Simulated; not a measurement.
Gd (hcp (Mg type)), relaxed with PBEsol (plane waves, PAW): a = b = 3.539 Å, c = 5.644 Å, α = β = 90.00°, γ = 120.00°.

| Property | Result |
|---|---|
| spin order, net moment (μB/atom) | antiferromagnetic; net 0.00 |

### Question
The same phase is relaxed and computed with PBE+D3(BJ) in the same code. What are the cell and these values now?

### Answer
a = b = 3.540 Å, c = 5.658 Å, α = β = 90.00°, γ = 120.00°.

* **spin order, net moment (μB/atom)**: antiferromagnetic; net 0.00

With the 4f shell in the valence, where a lower state may exist: Gd, hcp (Mg type). Spin orders computed, not proven ground states: Gd, hcp (Mg type) with PBEsol antiferromagnetic; Gd, hcp (Mg type) with PBE+D3(BJ) antiferromagnetic. Real Gd orders ferromagnetically, so both cells belong to a spin order that the metal doesn't show. All cells were relaxed under the symmetry of their starts (and spin orders); stability against distortions was not tested throughout. Cells of antiferromagnets are given as chemical subcells. No Hubbard U is applied. Scalar-relativistic: spin–orbit coupling is off unless named, which matters more the heavier the elements.

Potentials: the earlier of the program's two PAW sets. The files were generated under PBE; for other functionals the program regenerates the frozen cores, and for LDA and PBEsol the local potential too.

The program is a plane-wave DFT code.
